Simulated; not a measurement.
# How much do the gradients of Sc2Al3Mo4C3 depend on the method?

Cell: a computed structure from the Materials Project (it need not be an observed phase), atoms as given.

Space group Cmcm (No. 63); a = 9.4349, b = 5.3973, c = 13.5478 Å.

```
site  Wyckoff  site symmetry       x       y       z
  Sc       8f            m..  0.5000  0.6626  0.1098
 Al5       4c            m2m  0.5000  0.1900  0.2500
 Al7       8g            ..m  0.2577  0.9178  0.2500
  Mo      16h              1  0.6616  0.8283  0.5790
 C19       8e            2..  0.8328  0.0000  0.0000
 C23       4b          2/m..  0.5000  0.0000  0.0000
```

One atom of each set is listed; the run and its k-mesh use a cell of 24 atoms with edges of 5.43, 5.43, 13.55 Å.

First run. Method: Kohn–Sham DFT, PBE, plane waves and PAW, scalar-relativistic, 420 eV cutoff, Γ-centred 7×7×3 k-points, Fermi–Dirac smearing 0.05 eV.

| site | V_zz (10²¹ V/m²) | η |
| --- | --- | --- |
| Sc | -1.49 | 0.98 |
| Al5 | -3.70 | 0.59 |
| Al7 | -3.31 | 0.56 |
| Mo | 2.10 | 0.72 |
| C19 | -0.98 | 0.49 |
| C23 | 1.23 | 0.34 |

Second run. The same atoms and settings, except that the functional is r2SCAN and the cutoff is 500 eV.

Q: What does the second run give?

A: 

```json
{"site": "Sc", "V_zz": "-1.44", "η": "0.92", "change of V_zz": "+0.05"}
{"site": "Al5", "V_zz": "-3.58", "η": "0.57", "change of V_zz": "+0.12"}
{"site": "Al7", "V_zz": "-3.22", "η": "0.53", "change of V_zz": "+0.09"}
{"site": "Mo", "V_zz": "2.22", "η": "0.77", "change of V_zz": "+0.12"}
{"site": "C19", "V_zz": "-0.98", "η": "0.53", "change of V_zz": "0.00"}
{"site": "C23", "V_zz": "1.21", "η": "0.39", "change of V_zz": "-0.02"}
```

The largest change of V_zz is on Mo, from 2.10 to 2.22. In per cent, |V_zz| changes by -3 to -2 on Al, +6 on Mo (all sites that start above 2).

With no gap above 0.1 eV, as in a metal, the gradients can converge slowly in k. Without spin–orbit coupling (the program notes it for Mo) the gradients can shift by some per cent, and by up to a factor of two, as the program warns.
For the second run: With these PAW files V_zz is typically within 2 to 3 % of all-electron values, but misses above 10 % occur on Al.

Time and hardware: of two timed runs behind this (inputs of 24 atoms), the shorter took 70 s of wall time and the longer 2.6 min, on 2 threads of Arm Neoverse V1. Launch command: `dft run input.yaml --threads 2 --pin off --max-ram 5120MiB --backend cpu --events-out ev --progress --plain --runs-dir out`. The hosts were shared with other jobs. The program was a development build.
